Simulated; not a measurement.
CaS (rock salt)

```xyz
2
Lattice="0.0000 2.8479 2.8479 2.8479 0.0000 2.8479 2.8479 2.8479 0.0000" Properties=species:S:1:pos:R:3 pbc="T T T"
Ca     0.0000     0.0000     0.0000
S      2.8479     2.8479     2.8479
```

The slice is a {100} plane (indices of the conventional cell) through the point (0.500, 0.500, 0.500) (fractional), spanned by u = [100] and v = [0 1 -1] in vectors of this cell: u (4.03 Å) and v (4.03 Å, at 90° to u). It covers one period; positions are fractions (u, v).

Level of theory: r2SCAN (plane waves to 500 eV, PAW, scalar-relativistic). k mesh 10×10×10. These are valence fields of a PAW run, semicore shells included where kept as valence: close to a nucleus they are smooth pseudo fields. CaS was relaxed with its symmetry unable to fall.

Question: Sketch the valence electron density on this plane as a map.

Answer: 
```
|56777777766555444445556677777776|
|67777777766555444445556677777777|
|77777777666555444445556667777777|
|77777777666555444445556667777777|
|77777776665555444445555666777777|
|77777766665555555555555666677777|
|77777666655555555555555566667777|
|77766666555566666666655556666677|
|66666665555666777776665555666666|
|66666555556677788877766555556666|
|55555555566778888888776655555555|
|55555555667788999998877665555555|
|55555555667889999999887665555555|
|44444455677899999999987765544444|
|44444455678899999999988765544444|
|44444455678899999999988765544444|
|44444455678899999999988765544444|
|44444455677899999999987765544444|
|55555555667889999999887665555555|
|55555555667788999998877665555555|
|55555555566778888888776655555555|
|66666555556677788877766555556666|
|66666665555666777776665555666666|
|77766666555566666666655556666677|
|77777666655555555555555566667777|
|77777766665555555555555666677777|
|77777776665555444445555666777777|
|77777777666555444445556667777777|
|77777777666555444445556667777777|
|67777777766555444445556677777777|
|56777777766555444445556677777776|
|05677777766555444445556677777765|
```
Scale: ten equal steps from -3.00 (start of '0') to 0.83 (end of '9'), in the order '0123456789'. Values: log₁₀ of the valence density in e/Å³. The map has 32 points along u (one character each, u = 0 at the left) and 32 along v (v = 0 in the bottom row). The scale is logarithmic, as a density can span decades between atoms and voids; values under 0.001 e/Å³ are set to 0.001.
